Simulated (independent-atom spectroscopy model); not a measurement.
Calculated for a thin film: kinematic factor at the mean atomic weight, Rutherford cross section in the laboratory frame with L'Ecuyer screening, area = atoms × cross section. Energy loss, isotope splitting and nuclear resonances are left out, resolution is ideal, and atoms about as light as the ion give no peak. Conditions: 3 MeV ⁷Li ions, scattering angle 160°.

Question: Which composition gives this spectrum?

```
energy (keV)  relative intensity
        1068                 3.4
        1882                17.2
        2543               100.0
```

In this model the signal per atom, relative to the largest, is 0.0335 for the peak at 1068, 0.172 for the peak at 1882, 1.00 for the peak at 2543.

A. Ho₃AlNi₈
B. HoAl₃Ni₂
C. HoAlNi
D. HoAl₂Ni

Answer: C. Assignments: 1068 Al, 1882 Ni, 2543 Ho. Intensity over signal per atom gives Al 3.4/0.0335 ≈ 100, Ni 17.2/0.172 ≈ 100, Ho 100.0/1.00 ≈ 100, in the ratio 1 : 1 : 1.
